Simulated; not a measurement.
CdTe (rock salt, Fm-3m) at seven volumes, DFT-LDA with PAW potentials, scaled uniformly. One row is withheld.

| V (Å³/atom) | P (GPa) |
|---|---|
| 23.722 | 7.41 |
| 24.504 | 4.49 |
| 25.286 | ? |
| 26.068 | -0.01 |
| 26.850 | -1.71 |
| 27.632 | -3.14 |
| 28.414 | -4.33 |

Question: Fit the shown pressures and predict the withheld one.

Answer: Third-order Birch–Murnaghan: P = (3/2)B₀(x^(7/2) − x^(5/2))[1 + (3/4)(B′ − 4)(x − 1)] with x = (V₀/V)^(2/3). Least squares on the six rows gives V₀ = 26.066 Å³/atom, B₀ = 62.20 GPa, B′ = 4.97. At V = 25.286, x = 1.0205 and P = 2.04 GPa. The run itself gave 2.04 GPa.

This is a known high-pressure phase of the composition, computed here at zero temperature, at volumes around that of zero pressure. The LDA relaxation kept the symmetry of its start; whether a distortion lowers the energy is not shown. Spin–orbit coupling is left out wherever it is not named.

Potentials: the earlier of the program's two PAW sets. The files were generated under PBE; for other functionals the program regenerates the frozen cores, and for LDA and PBEsol the local potential too.
